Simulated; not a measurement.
Input:

TiSi$_{2}$:
```cif
data_Si4Ti2
_chemical_formula_sum 'Ti2 Si4'
_space_group_name_H-M_alt 'P 1'
_space_group_IT_number 1
_cell_length_a 5.90004
_cell_length_b 4.87345
_cell_length_c 4.72972
_cell_angle_alpha 75.798
_cell_angle_beta 53.202
_cell_angle_gamma 51.000
loop_
_space_group_symop_operation_xyz
  'x, y, z'
loop_
_atom_site_label
_atom_site_type_symbol
_atom_site_fract_x
_atom_site_fract_y
_atom_site_fract_z
_atom_site_occupancy
Ti1 Ti 0.50000 0.50000 0.50000 1
Ti2 Ti 0.75000 0.75000 0.75000 1
Si1 Si 0.83666 0.16334 0.83666 1
Si2 Si 0.16334 0.83666 0.16334 1
Si3 Si 0.41334 0.08666 0.41334 1
Si4 Si 0.08666 0.41334 0.08666 1
```

This is the PBEsol-relaxed structure.

**Question.** All from the unnamed program at the PBEsol level (PAW), unless another level is named. Predict the electronic character.

**Answer.** metallic (no gap).

**Question.** Give the density of states at the Fermi level.

**Answer.** 0.38 states/eV per atom (mean over ±0.08 eV).

**Question.** And the formation energy from the elements (no fitted shifts)?

**Answer.** -64 kJ/mol-atom.

Space group Fddd. Symmetry was held in the PBEsol relaxation; of distortions, only those at the zone centre were tested. No spin polarisation was allowed. The references are the lowest solids computed at this level, not always the standard phases.

Potentials: the earlier of the program's two PAW sets. The files were generated under PBE; for other functionals the program regenerates the frozen cores, and for LDA and PBEsol the local potential too.
